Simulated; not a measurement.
Relaxed candidate structures of Te2Mo:

A. P6₃/mmc (No. 194), hP6; a = b = 3.5421 Å, c = 14.1819 Å, α = β = 90.00°, γ = 120.00°; Mo 2d (0.667, 0.333, 0.250); Te 4f (0.333, 0.667, 0.123)

B. P-6m2 (No. 187), hP3; a = 3.5372 Å, b = 3.5372 Å, c = 7.8312 Å, α = 90.00°, β = 90.00°, γ = 120.00°; Te 2h (0.333, 0.667, 0.271); Mo 1f (0.667, 0.333, 0.500)

C. P-6m2 (No. 187), hP6; a = 3.5464 Å, b = 3.5464 Å, c = 14.2328 Å, α = 90.00°, β = 90.00°, γ = 120.00°; Te 2h (0.333, 0.667, 0.374); Mo 1f (0.667, 0.333, 0.500); Te 2i (0.667, 0.333, 0.126); Mo 1a (0.000, 0.000, 0.000)

### Question
Put the candidates in order of energy per atom, lowest first, for r2SCAN+rVV10 (plane waves to 500 eV, PAW, scalar-relativistic).

### Answer
A (reference, the lowest of the structures calculated here), C (+0.004 eV/atom), B (+0.034 eV/atom)

### Question
Give each candidate's band gap.

### Answer
No candidate is metallic. A: 0.87 eV (no spin-orbit coupling); B: 1.10 eV (no spin-orbit coupling); C: 0.91 eV (no spin-orbit coupling).

Each run could gain symmetry but not lose that of its start, so entries can be saddle points. From databases, or of a type measured for this composition: P6₃/mmc, hP6; the others are generated cells (placed on structure types, drawn at random, substituted or restacked) that were not matched to a known phase here. Static energies at zero pressure. Each cell has its own k-point mesh. A and B were run with the exchange-correlation grid set to level 4, C without that setting, so the small energy difference between A and C is uncertain and their order could change on equal grids. No spin polarisation in the result. Without spin-orbit coupling the bands of the heavy element are not split, so the gap can be far off.
